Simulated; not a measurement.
A starting guess for CuI:

```xyz
2
Lattice="0.0000 3.1180 3.1180 3.1180 0.0000 3.1180 3.1180 3.1180 0.0000" Properties=species:S:1:pos:R:3 pbc="T T T"
I      4.6770     4.6770     4.6770
Cu     0.0000     0.0000     0.0000
```

### Question
What pressure does plane-wave PAW PBE find here?

### Answer
-2.4 GPa.

### Question
Cell and atoms are relaxed under the start's symmetry. What changes?

### Answer
The volume shrinks by 7.4 % and the energy changes by -18 meV/atom; space group F-43m. Structure at the end of this first relaxation, on a coarse k-mesh:
```xyz
2
Lattice="0.0000 3.0397 3.0397 3.0397 0.0000 3.0397 3.0397 3.0397 0.0000" Properties=species:S:1:pos:R:3 pbc="T T T"
I      4.5595     4.5595     4.5595
Cu     0.0000     0.0000     0.0000
```

The cell was relaxed with PBE under the symmetry of its start. The run is not spin-polarised. Scalar-relativistic: spin–orbit coupling is off unless named, which matters more the heavier the elements.

Potentials: the later of the program's two PAW sets.
